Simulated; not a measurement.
## K$_{2}$CBr$_{6}$: reading a single point

```
C K Br
1.0
     0.00000    5.03071    5.03071
     5.03071    0.00000    5.03071
     5.03071    5.03071    0.00000
C K Br
1 2 6
Direct
  0.00000 0.00000 0.00000
  0.25000 0.25000 0.25000
  0.75000 0.75000 0.75000
  0.76000 0.24000 0.24000
  0.24000 0.76000 0.24000
  0.24000 0.76000 0.76000
  0.76000 0.24000 0.76000
  0.24000 0.24000 0.76000
  0.76000 0.76000 0.24000
```

Single point with PBE, no spin polarisation. Cutoff 420 eV, PAW datasets, 6×6×6 Γ-centred k mesh, fermi-dirac filling (width 0.1 eV).

Question: What is the formation energy?

Answer: -0.20 eV an atom against the elements' usual phases (free molecules for gases, crystals otherwise, with no correction for O₂ or N₂), so it is bound against them; other compounds may still compete. Relaxing would lower it.

Question: What happens at the Fermi level?

Answer: It is a metal, with about 8.2 states/eV a cell as the mean within 0.25 eV of the Fermi level, mostly Br p (92 %).

Question: What do density and ELF say about some of the short contacts?

Answer: C–Br at 2.41 Å: least valence density 0.41 e/Å³ and ELF 0.56 there. K–Br at 3.56 Å: least valence density 0.04 e/Å³ and ELF 0.02 there. These are pseudo-fields; inside the PAW spheres they differ from the all-electron ones.

Question: Which atom feels the largest force, and which way?

Answer: The largest is on Br7 (and as large on other atoms): 0.37 eV/Å, components (0.00, 0.37, 0.00). It makes 0° with the line to a nearest neighbour, C1 at 2.41 Å, pointing towards it.

Question: Is the cell too large or too small?

Answer: The pressure is -0.4 GPa (compression positive), so with the atoms held at these fractions the cell is close to zero pressure.

Origin: a known structure type with other elements, at an estimated volume, so it need not be a known compound. Caveats: many states at the Fermi level without spin polarisation, so a magnetic state may lie lower.

Cost: the run behind this (9 atoms in its input) took 73 s of wall time on one thread (processor not recorded). The program was a development build.
